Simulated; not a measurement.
Ga$_{2}$O$_{3}$ in space group Cmcm (No. 63; Ga on 4c, Ga on 4a, O on 8f, O on 4c) under volume change, plane-wave PAW PBEsol, shape and atoms relaxed at each volume.

```csv
V (Å³/atom),E − E(relaxed) (meV/atom),P (GPa),gap on the k-mesh (eV)
8.414,53.4,22.91,2.31
8.692,22.0,13.70,1.99
8.969,5.1,6.12,1.72
9.246,0.0,-0.01,1.48
9.524,4.4,-4.84,1.30
9.801,16.1,-8.50,1.16
10.079,33.1,-11.11,1.08
```

Q: What does a third-order Birch–Murnaghan fit give for V₀, B₀ and B′?

A: V₀ = 9.25 Å³/atom, B₀ = 177 GPa, B′ = 6.9.

Q: How does the gap respond to pressure near equilibrium?

A: dE_g/d ln V ≈ -6.7 eV, so dE_g/dP = −(dE_g/d ln V)/B₀ ≈ 38 meV/GPa (for the gap sampled on this mesh).

The workflow started from a Materials Project entry (that database holds measured and hypothetical structures alike); the Crystallography Open Database copy checked does not list it. It is not the phase stable at ambient conditions (β, space group No. 12), nor the metastable corundum-type α phase (No. 167). Symmetry was held in the PBEsol relaxation. At this level the phase is mechanically unstable. Spin–orbit coupling is left out wherever it is not named.

Potentials: the later of the program's two PAW sets.
